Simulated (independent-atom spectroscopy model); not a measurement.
# X-ray reflectivity of WSe₂ / B₄C / Pt / TiO₂ / Si

Model calculation of the specular X-ray reflectivity by Parratt recursion with Névot-Croce roughness and Henke factors; no beam divergence or background; θ is the grazing angle of incidence, not 2θ. Photon energy 6930.3 eV; layers from the top.

```csv
layer,density (g/cm³),thickness (nm),roughness of its top (nm)
WSe₂,8.46,1.95,0.16
B₄C,2.29,16,0.28
Pt,20.43,39.6,0.94
TiO₂,4.01,1.95,0.16
Si,2.33,substrate,0.55
```

(θ (°), log₁₀ R): (0.070, -0.01), (0.090, -0.02), (0.110, -0.02), (0.130, -0.02), (0.150, -0.03), (0.170, -0.03), (0.190, -0.04), (0.210, -0.04), (0.230, -0.05), (0.250, -0.06), (0.270, -0.08), (0.290, -0.10), (0.310, -0.15), (0.330, -0.19), (0.350, -0.13), (0.370, -0.08), (0.390, -0.08), (0.410, -0.08), (0.430, -0.10), (0.450, -0.12), (0.470, -0.15), (0.490, -0.20), (0.510, -0.25), (0.530, -0.27), (0.550, -0.26), (0.570, -0.23), (0.590, -0.22), (0.610, -0.23), (0.630, -0.27), (0.650, -0.34), (0.670, -0.49), (0.690, -0.70), (0.710, -0.99), (0.730, -1.28), (0.750, -1.55), (0.770, -1.63), (0.790, -1.45), (0.810, -1.30), (0.830, -1.30), (0.850, -1.31)

The reflectivity stays below one half from 0.65° on. Away from its ends the grid shows 3 minima deeper than 0.02 in log₁₀ R, and log₁₀ R is -1.3 at 0.85°.
